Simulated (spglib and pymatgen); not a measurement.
```cif
data_Al4Cl12
_chemical_formula_sum 'Al4 Cl12'
_space_group_name_H-M_alt 'C2/m'
_space_group_IT_number 12
_space_group_name_Hall '-C 2y'
_cell_length_a 5.95621
_cell_length_b 10.31054
_cell_length_c 6.29213
_cell_angle_alpha 90.000
_cell_angle_beta 107.736
_cell_angle_gamma 90.000
loop_
_atom_site_label
_atom_site_type_symbol
_atom_site_symmetry_multiplicity
_atom_site_Wyckoff_symbol
_atom_site_fract_x
_atom_site_fract_y
_atom_site_fract_z
_atom_site_occupancy
Al1 Al 4 g 0.00000 0.16660 0.00000 1
Cl1 Cl 4 i 0.21119 0.00000 0.22151 1
Cl2 Cl 8 j 0.25064 0.32033 0.22058 1
```

### Question
Do the factor-group analysis of the Γ-point phonons.

### Answer
Point group 2/m, 8 atoms in the primitive cell, 24 modes. Γ = 6Ag + 6Bg + 5Au + 7Bu. Acoustic: Au + 2Bu. IR active: 4Au + 5Bu. Raman active: 6Ag + 6Bg. Silent: none. (Labels as in phonopy's character tables, standard setting.)

Coordinates from mp-25469 of the Materials Project (computed, not measured). Worked out with spglib and pymatgen to 0.01 Å.
